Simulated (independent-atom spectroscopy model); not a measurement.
Calculated for a thin film: kinematic factor at the mean atomic weight, Rutherford cross section in the laboratory frame with L'Ecuyer screening, area = atoms × cross section. Energy loss, isotope splitting and nuclear resonances are left out, resolution is ideal, and atoms about as light as the ion give no peak. Conditions: 2 MeV ⁴He ions, scattering angle 170°.

**Question.** Which composition gives this spectrum?

```csv
energy (keV),relative intensity
505,0.42
623,1.2
725,3.3
1131,2.7
1787,100.0
```

In this model the signal per atom, relative to the largest, is 0.00830 for the peak at 505, 0.0120 for the peak at 623, 0.0164 for the peak at 725, 0.0547 for the peak at 1131, 1.00 for the peak at 1787.

A. Pr₂SiC₃N₄O₂
B. Pr₂SiC₂N₂O₅
C. Pr₂SiCN₂O₄
D. Pr₂Si₂CN₃O₂

**Answer.** C. Assignments: 505 C, 623 N, 725 O, 1131 Si, 1787 Pr. Intensity over signal per atom gives C 0.42/0.00830 ≈ 50, N 1.2/0.0120 ≈ 100, O 3.3/0.0164 ≈ 200, Si 2.7/0.0547 ≈ 50, Pr 100.0/1.00 ≈ 100, in the ratio 1 : 2 : 4 : 1 : 2.
